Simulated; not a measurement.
Input file for the program:

Input:
```yaml
crystal:
  lattice:
    - [0.0, 1.9917604795, 1.9917604795]
    - [1.9917604795, 0.0, 1.9917604795]
    - [1.9917604795, 1.9917604795, 0.0]
  atoms:
    - { symbol: Al, position: [0.0, 0.0, 0.0] }
kpoints:
  mp_grid: { grid: [18, 18, 18] }
  band_path:
    path:
      - [[0.0, 0.0, 0.0], [0.5, 0.0, 0.5], [0.625, 0.25, 0.625]]  # Γ-X-U
      - [[0.375, 0.375, 0.75], [0.0, 0.0, 0.0], [0.5, 0.5, 0.5], [0.5, 0.25, 0.75], [0.5, 0.0, 0.5]]  # K-Γ-L-W-X
    npoints: 18
basis: { xc_grid: 2 }
hamiltonian:
  xc: lda
  pseudopotentials: { kind: paw }
scf:
  n_extra_bands: 8
  convergence: { dr2_threshold: 0.0000000001 }
  occupations: { method: gaussian, width: 0.1 }
checkpoint: { write: metal.run }
output:
  forces: true
  stress: true
  eigenvalues: true
  cutoff_correction: 700 eV
  dos:
    e_range: [-15.0, 12.0]
    de: 0.05
    nscf_kmesh: { grid: [27, 27, 27] }
    projected: { site_lists: { cell: [Al] } }
```

Output (shortened):

```
Pseudopotential: Al, paw, valence charge 3
Functional definition: SPW92
Crystal: 1 atoms, lattice volume = 15.803 Å³
Basis set: ecut = 420 eV, 331 PW (Γ), exchange–correlation on 40×40×40 points (8 copies of the dense FFT grid, shifted against one another)
Bands: 10, of which v1, the nominal top of the filled ones, is band 2 counted from 1 (1 counted from 0)
Symmetry: 48 space group operations
Space group: Fm-3m (ITA 225), of the structure as read, at distance tolerance 2.5e-5 Å
k-points: 195 of 5832
SCF iter   1: F=—  HF=-512.877095 eV  |F-HF|=—  |Δ(HF+E_count)|=         —  Δρ=3.46e-3  dr2=1.79e-3  ethr=1.77e-3  ⟨swp⟩=4.8  Hψ=13578  notcnv=0  defer=20
preconditioner: auto → none
SCF iter   2: F=—  HF=-512.876442 eV  |F-HF|=—  |Δ(HF+E_count)|=   6.53e-4  Δρ=1.55e-3  dr2=3.47e-4  ethr=5.97e-5  ⟨swp⟩=1.0  Hψ=3510  notcnv=0  defer=57
SCF iter   3: F=—  HF=-512.876296 eV  |F-HF|=—  |Δ(HF+E_count)|=   1.47e-4  Δρ=5.16e-5  dr2=2.20e-7  ethr=1.16e-5  ⟨swp⟩=1.8  Hψ=1589  notcnv=0  defer=57
SCF iter   4: F=—  HF=-512.876296 eV  |F-HF|=—  |Δ(HF+E_count)|=   1.90e-7  Δρ=5.21e-6  dr2=3.60e-9  ethr=7.34e-9  ⟨swp⟩=1.3  Hψ=1450  notcnv=0  defer=57
iter 5 did not close the SCF: its close was put off for the readings that it lacked (scf_convergence_deferred on its scf_iter line)
SCF iter   5: F=-512.876296 eV  HF=-512.876296 eV  |F-HF|=1.02e-12  |Δ(HF+E_count)|=  9.75e-10  Δρ=2.37e-7  dr2=4.86e-12  ethr=1.20e-10  ⟨swp⟩=2.0  Hψ=1650  notcnv=0  defer=57
SCF iter   6: F=-512.876296 eV  HF=-512.876296 eV  |F-HF|=2.27e-13  |Δ(HF+E_count)|=  3.41e-13  Δρ=8.71e-9  dr2=6.50e-15  ethr=1.00e-12  ⟨swp⟩=5.5  Hψ=8478  notcnv=0
SCF 1 converged in 6 iterations: F = -512.876296 eV  dr2 = 6.50e-15
NSCF: frozen V_eff on 110 k-points
NSCF: frozen V_eff on 560 k-points
SCF converged after 6 iterations
Free energy (F): -512.876296 eV
Harris-Foulkes:  -512.876296 eV  (|F-HF|=2.27e-13)
Internal energy: -512.873312 eV  (E = F + TS)
E sigma→0 (E₀):  -512.874804 eV
Entropy (-TS):   -0.002984 eV (-2.984 meV/atom)
Estimated correction to a cutoff of 700 eV: -0.000667 eV
Fermi energy:    8.180746 eV
--- Per-component energies (eV) ---
  E_band       = 10.999734
  E_kinetic    = 23.506524
  E_local      = 9.944403  (includes V_loc(G=0)·N_el)
  E_nonlocal   = 11.029469
  E_hartree    = 0.107969
  E_xc         = -39.619916
  E_vxc        = -29.656044  (∫ρ·V_xc dr)
  E_paw        = -443.317283  (= ΣΔE_a)
  E_vpaw       = -4.040552  (= ΣTr[D̂ρ^β])
  E_aug_tail   = -0.000004  (compensation charges beyond the density's cutoff)
  E_ewald      = -74.580189
  E_core_change = 0.055717  (= ΣΔE_core)
  E_smearing   = -0.002984  (= −TS)
  E_closure    = 0.000000  (closes the sum)
  Σ components = -512.876296   (vs F -512.876296, Δ=0.00e0)
  [band-id]    e_kinetic+e_local+e_nonlocal+2·e_hartree+e_vxc+e_vpaw+e_augmentation_tail = 10.999734   (vs E_band 10.999734, Δ=6.86e-9)
--- Forces (eV/Å), atoms counted from 1 ---
  atom   1  Al     0.00000000     0.00000000     0.00000000
  max |Σ_I F_I| component: 0.0 eV/Å
--- Stress (GPa, compression-positive) ---
        0.004209       0.000000       0.000000
        0.000000       0.004209       0.000000
        0.000000       0.000000       0.004209
  P = ⅓ Tr σ = 0.0042 GPa (0.042 kbar)
--- Band table (eV; the first three rows and the last of 195) ---
  k-point 0: bands = ["-3.2055", "20.8798", "20.8798", "20.8798", "22.6577", "22.6577", "22.6577", "25.1757", "27.6139", "27.6139"]
  k-point 1: bands = ["-3.1193", "19.4318", "20.6106", "20.6106", "23.0577", "23.0577", "23.2025", "26.0204", "27.1717", "27.1717"]
  k-point 2: bands = ["-2.8613", "17.2080", "20.1346", "20.1346", "23.2918", "23.8951", "23.8951", "26.2195", "26.2195", "27.9981"]
  k-point 194: bands = ["6.8665", "7.8080", "8.1592", "9.6370", "22.8850", "24.3384", "25.6242", "27.3874", "35.0921", "40.3775"]
```

Cost: around 7 core-seconds (rough) on shared cores.

Symmetry was held in the LDA relaxation.

Potentials: the later of the program's two PAW sets.

The program is a plane-wave DFT code.
